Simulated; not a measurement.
Q: HfCo (CsCl type, Pm-3m) is relaxed with the unnamed program at the PBE level (PAW). What lattice parameters of the conventional cell result?

A: a = 3.167 Å.

These are the values of the symmetrised cell.

The first step of the workflow began from a Materials Project structure, measured or hypothetical; the Crystallography Open Database files this formula in space group No. 221, but the cells were not matched. Whether it is the stable phase at ambient conditions was not checked. Symmetry was held in the PBE relaxation; its stability against distortions is not shown here. The final state is ferromagnetic, chosen from 4 collinear starts compared on coarse meshes (ties went to the first, and starts can fall back to one state), not a proven ground state. Spin–orbit coupling is left out wherever it is not named.

Potentials: the later of the program's two PAW sets.
